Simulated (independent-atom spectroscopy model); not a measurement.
Calculated: angle-resolved photoelectron peak ratio of a uniform film on a substrate, with effective attenuation lengths from TPP-2M inelastic mean free paths (nominal band gaps) corrected for elastic scattering by the single-scattering albedo, Dirac-Hartree-Slater cross sections, magic-angle geometry in the dipole approximation. Angles are from the surface normal. Film BaTiO₃ (5.62 g/cm³) on Al₂O₃ (3.95 g/cm³), photon energy 5414.7 eV, peaks Ti 1s (film) and Al 1s (substrate).

Attenuation lengths: 0.854 nm for the film peak in the film, 5.19 nm for the substrate peak in the film and 6.94 nm in the substrate.

Question: The model is R = R∞·[1 − exp(−d/(L_f cos θ))]/exp(−d/(L_s cos θ)), with L_f and L_s the lengths of the film and substrate peaks in the film, and R∞ = 0.2379 the ratio of the two bulk signals. How thick is the film?

```csv
emission angle (°),film/substrate ratio
0,0.402
10,0.406
20,0.420
30,0.445
40,0.487
45,0.520
50,0.565
55,0.628
```

Answer: d = 2.9 nm. At normal emission 1 − exp(−d/L_f) = 0.967 and exp(−d/L_s) = 0.572, which gives R ≈ 0.402.
